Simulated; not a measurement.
**Two runs on YIn**

The cell is COD entry 1539397, as deposited and not checked against the literature; nothing was relaxed. The listed cell was then made from it by scaling, straining or moving an atom.

First run: DFT, PBE, PAW with the program's default frozen-core files, scalar-relativistic.

Command: `dft run input.yaml --threads 1 --pin off --max-ram 2048MiB --backend cpu --events-out ev --progress --plain --runs-dir out` The run took 5.4 s on 1 thread of Intel(R) Xeon(R) 6975P-C (Granite Rapids) (shared host), peak memory 0.53 GiB.

```yaml
crystal:
  lattice:
    - [3.81, 0.0, 0.0]
    - [0.0, 3.81, 0.0]
    - [0.0, 0.0, 3.81]
  atoms:
    - { symbol: "Y", position: [0.5, 0.5, 0.5] }
    - { symbol: In, position: [0.0121228346, 0.0121228346, 0.0121228346] }
kpoints:
  mp_grid: { grid: [10, 10, 10] }
scf:
  occupations: { method: fermi_dirac, width: 0.03 }
hamiltonian:
  xc: pbe
  pseudopotentials: { kind: paw }
output:
  forces: true
  stress: true
  eigenvalues: true
  efg: { contact_densities: true }
```

Result: converged; pressure -1.82 GPa; largest force 0.202 eV/Å; no gap on the k mesh; 7 SCF iterations.

No spin–orbit coupling, which matters for the heavy atoms here.

The input is then changed:

```diff
@@ -8,7 +8,8 @@
     - { symbol: In, position: [0.0121228346, 0.0121228346, 0.0121228346] }
 kpoints:
-  mp_grid: { grid: [10, 10, 10] }
+  mp_grid: { grid: [8, 8, 8] }
 scf:
   occupations: { method: fermi_dirac, width: 0.03 }
+  algorithm: direct_min
 hamiltonian:
   xc: pbe
```

(1) What does the second run give?

## Answers

(1) It converged; energy at zero smearing -2.1 meV/atom from the first run; pressure -1.56 GPa; largest force 0.208 eV/Å; no gap on the k mesh; 6 SCF iterations.
